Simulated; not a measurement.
# Calculated quadrupolar parameters for BaNaSbSe₃

The cell is a measured structure from the Crystallography Open Database (COD), ions relaxed with PBE at fixed cell.

```
Na Ba Sb Se
1.0
     6.29100    0.00000    0.00000
     0.00000   14.80000    0.00000
    -2.15498    0.00000    7.77903
Na Ba Sb Se
4 4 4 12
Direct
  0.74793 0.28552 0.07449
  0.25207 0.78552 0.42551
  0.25207 0.71448 0.92551
  0.74793 0.21448 0.57449
  0.17449 0.42030 0.77988
  0.82551 0.92030 0.72012
  0.82551 0.57970 0.22012
  0.17449 0.07970 0.27988
  0.37723 0.40098 0.33865
  0.62277 0.90098 0.16135
  0.62277 0.59902 0.66135
  0.37723 0.09902 0.83865
  0.26013 0.27815 0.10381
  0.73987 0.77815 0.39619
  0.73987 0.72185 0.89619
  0.26013 0.22185 0.60381
  0.19580 0.61903 0.60534
  0.80420 0.11903 0.89466
  0.80420 0.38097 0.39466
  0.19580 0.88097 0.10534
  0.30159 0.54462 0.14342
  0.69841 0.04462 0.35658
  0.69841 0.45538 0.85658
  0.30159 0.95538 0.64342
```

Atom numbers follow the list; atoms alike are taken as one site, whose name carries the number of the first.

Method: Kohn–Sham DFT, PBE, plane waves and PAW, scalar-relativistic, 420 eV cutoff, Γ-centred 5×2×4 k-points, Fermi–Dirac smearing 0.02 eV.

Conventions: |V_zz| ≥ |V_yy| ≥ |V_xx|, η = (V_xx − V_yy)/V_zz, C_Q = eQV_zz/h. Directions are in the Cartesian axes of the cell vectors above, for the atom listed; none is given where the gradient is under 0.02 or η is above 0.95.

Question: What field gradients does the calculation give at each kind of site?

Answer: 

```json
{"site": "Na", "first atom": "1", "first shell": "5 Se at 2.88–3.17 Å", "V_zz (10²¹ V/m²)": "-1.00", "η": "0.83", "direction of V_zz (x, y, z)": "-0.34 0.68 0.65"}
{"site": "Ba", "first atom": "5", "first shell": "7 Se at 3.23–3.40 Å", "V_zz (10²¹ V/m²)": "-2.45", "η": "0.18", "direction of V_zz (x, y, z)": "0.92 -0.22 0.33"}
{"site": "Sb", "first atom": "9", "first shell": "3 Se at 2.59–2.62 Å", "V_zz (10²¹ V/m²)": "-19.18", "η": "0.23", "direction of V_zz (x, y, z)": "-0.57 0.17 0.80"}
{"site": "Se13", "first atom": "13", "first shell": "1 Sb at 2.59 Å, 2 Na at 3.14–3.17 Å; also 2 Ba at 3.29–3.37 Å, 1 Sb at 3.60 Å", "V_zz (10²¹ V/m²)": "33.5", "η": "0.15", "direction of V_zz (x, y, z)": "0.07 0.72 0.69"}
{"site": "Se17", "first atom": "17", "first shell": "1 Sb at 2.62 Å, 2 Na at 2.88–2.93 Å; also 2 Ba at 3.28–3.40 Å, 1 Sb at 3.76 Å", "V_zz (10²¹ V/m²)": "33.0", "η": "0.13", "direction of V_zz (x, y, z)": "0.97 -0.16 0.16"}
{"site": "Se21", "first atom": "21", "first shell": "1 Sb at 2.61 Å, 1 Na at 3.04 Å, 2 Ba at 3.23–3.26 Å; also 1 Ba at 3.37 Å, 1 Sb at 4.21 Å", "V_zz (10²¹ V/m²)": "32.5", "η": "0.08", "direction of V_zz (x, y, z)": "-0.06 0.82 -0.56"}
```

At Se13, Se17 and Se21 V_zz points along its shortest bond, to Sb (within 3°) in each case.

Without spin–orbit coupling (the program notes it for Ba and Sb) the gradients can shift by some per cent, and by up to a factor of two, as the program warns. With these PAW files V_zz is typically within 2 to 3 % of all-electron values, but misses above 10 % occur on Sb.

The relaxation (4 steps) took 2.5 min of wall time (9.7 min of CPU time) and 4.7 GiB at its peak, on 4 threads of Intel Xeon Platinum 8488C (Sapphire Rapids) (x86_64; 48 cores open to the job, memory cap 8.0 GiB, no GPU), a shared host with a load of 0.3 a core.
